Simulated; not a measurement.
**Calculated ⁴⁷Ti NMR of the central transition for TiAs2H8F6**

Cell: an entry of the Crystallography Open Database (COD), relaxed with PBE at fixed cell and then changed (all 2 N of one site replaced by As, ions relaxed).

Space group P-3m1 (No. 164); a = 5.9200, c = 4.7020 Å, γ = 120.00°.

```
site  Wyckoff  site symmetry       x       y       z
  Ti       1a           -3m.  0.0000  0.0000  0.0000
  H2       2d            3m.  0.6667  0.3333  0.0227
  H4       6i            .m.  0.7991  0.5982  0.5976
  As       2d            3m.  0.6667  0.3333  0.7110
   F       6i            .m.  0.3011  0.1506  0.2186
```

One atom of each set is listed.

Level of theory: DFT, PBE, plane waves and PAW, scalar-relativistic, 420 eV cutoff, Γ-centred 4×4×5 k-points, Fermi–Dirac smearing 0.02 eV.

⁴⁷Ti has I = 5/2 and Q = 302.0 mb (Pyykkö 2018); at 23.5 T its Larmor frequency is ν₀ = 56.5 MHz. Only the quadrupole interaction is simulated: positions count from each site's isotropic chemical shift, and shift anisotropy, dipolar and J coupling are left out.

(1) Simulate the second-order pattern (static powder, Gaussian broadening 5 kHz) of site Ti (6 F at 1.85 Å).

Answers

(1) The calculation gives C_Q = 14.9 MHz and η = 0.00, so ν_Q = 2.23 MHz and the centre of gravity lies at -415 ppm (-23.5 kHz).

```json
{"offset (kHz)": "-85.0", "height": "2"}
{"offset (kHz)": "-79.1", "height": "83"}
{"offset (kHz)": "-73.2", "height": "100"}
{"offset (kHz)": "-67.3", "height": "63"}
{"offset (kHz)": "-61.4", "height": "51"}
{"offset (kHz)": "-55.5", "height": "44"}
{"offset (kHz)": "-49.6", "height": "40"}
{"offset (kHz)": "-43.7", "height": "38"}
{"offset (kHz)": "-37.8", "height": "36"}
{"offset (kHz)": "-31.9", "height": "35"}
{"offset (kHz)": "-26.0", "height": "33"}
{"offset (kHz)": "-20.1", "height": "33"}
{"offset (kHz)": "-14.2", "height": "32"}
{"offset (kHz)": "-8.2", "height": "32"}
{"offset (kHz)": "-2.3", "height": "31"}
{"offset (kHz)": "3.6", "height": "26"}
{"offset (kHz)": "9.5", "height": "27"}
{"offset (kHz)": "15.4", "height": "29"}
{"offset (kHz)": "21.3", "height": "31"}
{"offset (kHz)": "27.2", "height": "36"}
{"offset (kHz)": "33.1", "height": "44"}
{"offset (kHz)": "39.0", "height": "71"}
{"offset (kHz)": "44.9", "height": "59"}
{"offset (kHz)": "50.8", "height": "1"}
```

An axis of threefold or higher order runs through Ti, so V_zz lies along it and η is zero.

The substituted crystal keeps its parent's cell, where the PBE pressure is 20 GPa, so with PBE the cell would grow if it were relaxed.

Time and hardware: the run behind this (17 atoms in its input) took 62 s of wall time on one thread of Arm Neoverse V2. Launch command: `dft run input.yaml --threads 1 --pin off --max-ram 2560MiB --backend cpu --events-out ev --progress --plain --runs-dir out`. The host was shared, so the time is rough. The program was a development build.
